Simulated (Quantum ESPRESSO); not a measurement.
# Quadrupole interaction in ScF$_{3}$ (changed cell)

```
ScF3
1.0
    2.85141     1.64626     4.65336
   -2.85141     1.64626     4.65336
    0.00000    -3.29252     4.65336
Sc F
2 6
Direct
  0.50000   0.50000   0.50000
  0.00000   0.00000   0.00000
  0.71957   0.25000   0.78043
  0.28043   0.75000   0.21957
  0.78043   0.71957   0.25000
  0.21957   0.28043   0.75000
  0.25000   0.78043   0.71957
  0.75000   0.21957   0.28043
```
The cell was made here from a computed Materials Project entry: F3 and its equivalents moved by 0.04 Å along (-0.50, -0.87, 0.00), space group kept. The parent is ScF3 in R-3c; whether this form has been observed was not checked. Stability against distortions was not tested. The run has no spin polarisation.

Computed: field gradients by PBE PAW (JTH datasets; density from pw.x of a modified build of Quantum ESPRESSO, gradients reconstructed from it by a script), 22.5 Ha, k-mesh 5×5×5 through Γ.

| site | site symmetry | Vzz (a.u.) | η_Q | ∣C_Q∣ (MHz) |
|---|---|---|---|---|
| Sc (atoms 1, 2) | -3 | under 0.02 | – | under 1.0 (⁴⁵Sc) |
| F (atoms 3, 4, 5, 6, 7, 8) | 2 | 0.635 | 0.01 | – |

Quadrupole moments taken as inputs (sizes, barn, from the tables of PySCF and pymatgen): ⁴⁵Sc 0.22.

Convention: |Vzz| is the largest principal value, η_Q = (Vxx − Vyy)/Vzz, |C_Q| = |eQVzz/h|. Cores are frozen. Against all-electron runs on small test molecules, this scheme's |Vzz| missed by −6 to +4 % (−29 % in KF) on F.
